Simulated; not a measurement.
ZnO (wurtzite, space group No. 186) at seven volumes, the unnamed program at the LDA level (PAW), shape and atoms relaxed at each. One row is withheld.

| V (Å³/atom) | P (GPa) | gap on the k-mesh (eV) |
|---|---|---|
| 10.313 | 18.76 | 0.94 |
| 10.653 | 11.45 | 0.89 |
| 10.993 | 5.25 | 0.84 |
| 11.333 | 0.00 | 0.79 |
| 11.673 | -4.46 | 0.75 |
| 12.013 | -8.25 | 0.70 |
| 12.353 | ? | ? |

Problem. Fit the shown pressures and predict the withheld one.

Solution. Third-order Birch–Murnaghan: P = (3/2)B₀(x^(7/2) − x^(5/2))[1 + (3/4)(B′ − 4)(x − 1)] with x = (V₀/V)^(2/3). Least squares on the six rows gives V₀ = 11.333 Å³/atom, B₀ = 161.1 GPa, B′ = 4.45. At V = 12.353, x = 0.9442 and P = -11.47 GPa. The run itself gave -11.47 GPa.

Problem. Do the same for the gap.

Solution. A parabola in y = ln(V/V₀) gives E_g = 0.79 + (-1.6)y + (0)y² eV; at y = 0.0862 the fit, with its coefficients unrounded, gives 0.66 eV. The run gave 0.66 eV.

Space group P6_3mc (wurtzite). The LDA relaxation kept the symmetry of its start.

Potentials: the earlier of the program's two PAW sets. The files were generated under PBE; for other functionals the program regenerates the frozen cores, and for LDA and PBEsol the local potential too.
